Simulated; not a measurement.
SiW:
```
CELL_PARAMETERS angstrom
      3.03085     0.00000     0.00000
      0.00000     3.03085     0.00000
      0.00000     0.00000     3.03085
ATOMIC_POSITIONS crystal
  W  0.00000 0.00000 0.00000
  Si 0.50000 0.50000 0.50000
```

Relaxed with PBEsol. Special points in fractions of this cell's reciprocal vectors: Γ (0.000, 0.000, 0.000); X (0.000, 0.500, 0.000); M (0.500, 0.500, 0.000); R (0.500, 0.500, 0.500).

Task: List the band energies nearest the Fermi level at these points for the unnamed program at the PBEsol with spin–orbit coupling level (PAW).

Result: In eV from the Fermi level; about four levels below and three above (degenerate sets whole), none deeper than 8.9 eV; points with the same levels are listed once.

```json
[
 {"k": "Γ", "below": "-3.81 -3.81 -3.81 -3.81", "above": "1.72 1.72 1.72 1.72"},
 {"k": "X", "below": "-1.90 -1.90 -1.66 -1.66", "above": "2.47 2.47 4.19 4.19"},
 {"k": "M", "below": "-0.55 -0.55 -0.30 -0.30", "above": "4.19 4.19 5.36 5.36"},
 {"k": "R", "below": "-6.07 -6.07 -3.48 -3.48", "above": "1.96 1.96 3.82 3.82 3.82 3.82"}
]
```

Space group Pm-3m (CsCl type). The cell is a constructed one: a structure type filled with these elements; neither database checked (COD, Materials Project) lists it. Whether it is the stable phase at ambient conditions was not checked. Symmetry was held in the PBEsol relaxation; of distortions, only those at the zone centre were tested. The run is not spin-polarised.

Potentials: the earlier of the program's two PAW sets. The files were generated under PBE; for other functionals the program regenerates the frozen cores, and for LDA and PBEsol the local potential too.
